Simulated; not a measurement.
Given:

InAs:
```cif
data_As4In4
_chemical_formula_sum 'As4 In4'
_space_group_name_H-M_alt 'F-43m'
_space_group_IT_number 216
_space_group_name_Hall 'F -4 2 3'
_cell_length_a 6.10791
_cell_length_b 6.10791
_cell_length_c 6.10791
_cell_angle_alpha 90.000
_cell_angle_beta 90.000
_cell_angle_gamma 90.000
loop_
_atom_site_label
_atom_site_type_symbol
_atom_site_symmetry_multiplicity
_atom_site_Wyckoff_symbol
_atom_site_fract_x
_atom_site_fract_y
_atom_site_fract_z
_atom_site_occupancy
As1 As 4 c 0.25000 0.25000 0.25000 1
In1 In 4 a 0.00000 0.00000 0.00000 1
```
(The calculation used a cell of 2 atoms; values per cell refer to that cell.)

This is the HSE06-relaxed structure.

Problem. All from HSE06 (plane waves, PAW), unless another level is named. Predict the band gap.

Solution. 0.36 eV (direct).

Problem. Give the valence-band maximum.

Solution. at Γ.

The HSE06 relaxation kept the symmetry of its start. The hybrid was solved on a coarse mesh, the path and, where they were found, the r²SCAN edge points; its band edges are the extreme levels among these. Scalar-relativistic: spin–orbit coupling is off unless named, which matters more the heavier the elements.

Potentials: the later of the program's two PAW sets.
